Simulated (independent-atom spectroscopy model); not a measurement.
**X-ray reflectivity of TiSi₂ / InP**

Model calculation of the specular X-ray reflectivity by Parratt recursion with Névot-Croce roughness and Henke factors; no beam divergence or background; θ is the grazing angle of incidence, not 2θ. Photon energy 10000 eV; layers from the top.

```csv
layer,density (g/cm³),thickness (nm),roughness of its top (nm)
TiSi₂,3.8,1.79,0.6
InP,4.81,substrate,0.6
```

(θ (°), log₁₀ R): (0.100, -0.02), (0.150, -0.03), (0.200, -0.07), (0.250, -0.51), (0.300, -1.23), (0.350, -1.67), (0.400, -2.00), (0.450, -2.29), (0.500, -2.55), (0.550, -2.78), (0.600, -3.00), (0.650, -3.20), (0.700, -3.39), (0.750, -3.58), (0.800, -3.75), (0.850, -3.92), (0.900, -4.09), (0.950, -4.24), (1.000, -4.39), (1.050, -4.53), (1.100, -4.67), (1.150, -4.80), (1.200, -4.92), (1.250, -5.04), (1.300, -5.15), (1.350, -5.27), (1.400, -5.38), (1.450, -5.49), (1.500, -5.60), (1.550, -5.71), (1.600, -5.82), (1.650, -5.93), (1.700, -6.05), (1.750, -6.17), (1.800, -6.29), (1.850, -6.42), (1.900, -6.55), (1.950, -6.68), (2.000, -6.82), (2.050, -6.96), (2.100, -7.10), (2.150, -7.25), (2.200, -7.40), (2.250, -7.56), (2.300, -7.72), (2.350, -7.88), (2.400, -8.05), (2.450, -8.22), (2.500, -8.40), (2.550, -8.58), (2.600, -8.76), (2.650, -8.94)

The reflectivity stays below one half from 0.25° on. Away from its ends the grid shows no minima deeper than 0.02 in log₁₀ R, and log₁₀ R is -8.9 at 2.65°.
